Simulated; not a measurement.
# YbZn: computed property card

YbZn:
Space group Pm-3m (No. 221); a = 3.544 Å, b = 3.544 Å, c = 3.544 Å, α = 90.00°, β = 90.00°, γ = 90.00°

```csv
atom,site,symmetry,x,y,z
Zn,1b,m-3m,0.5000,0.5000,0.5000
Yb,1a,m-3m,0.0000,0.0000,0.0000
```

Space group Pm-3m (No. 221), CsCl type; conventional cell a = b = c = 3.5440 Å, α = β = γ = 90.00°.

Method: the unnamed program at the r²SCAN level (PAW). Geometry: relaxed at this level of theory. Other levels are named where they apply.

### Cell and energy

```
Property                                                       Value
-----------------------------------------------------  -------------
Volume per atom                                             22.26 Å³
Density                                                   8.89 g/cm³
Formation energy from the elements (no fitted shifts)  -0.36 eV/atom
```

### Electronic structure

```
Quantity                                                                    Result
------------------------------------  --------------------------------------------
Electronic character                                             metallic (no gap)
Density of states at the Fermi level  0.81 states/eV per atom (mean over ±0.08 eV)
Gap with spin–orbit coupling                                       none (metallic)
```

### Magnetism

```
Item                                               Value
--------------  ----------------------------------------
Magnetic order  non-magnetic (starting moments vanished)
```

### Mechanics

```
Property                              Result
----------------------------------  --------
Bulk modulus (Birch–Murnaghan fit)  48.9 GPa
Pressure derivative B′                   4.5
```

### Charges

```
Property                      Value
-------------  --------------------
Bader charges  Zn -1.19, Yb +1.19 e
```

The workflow started from an entry of the Crystallography Open Database (COD). Its standing as an ambient phase is unchecked. The cell was relaxed with r²SCAN under the symmetry of its start; its stability against distortions is not shown here. The workflow began spin-polarised and lost its moments. The cell computed holds a single Yb atom, whose 4f shell is nearly full, so no antiferromagnetic order was within reach. The 4f shell is in the valence. No Hubbard U is applied. The references are the lowest solids computed at this level, not always the standard phases. Scalar-relativistic: spin–orbit coupling is off unless named, which matters more the heavier the elements.

Potentials: the later of the program's two PAW sets.
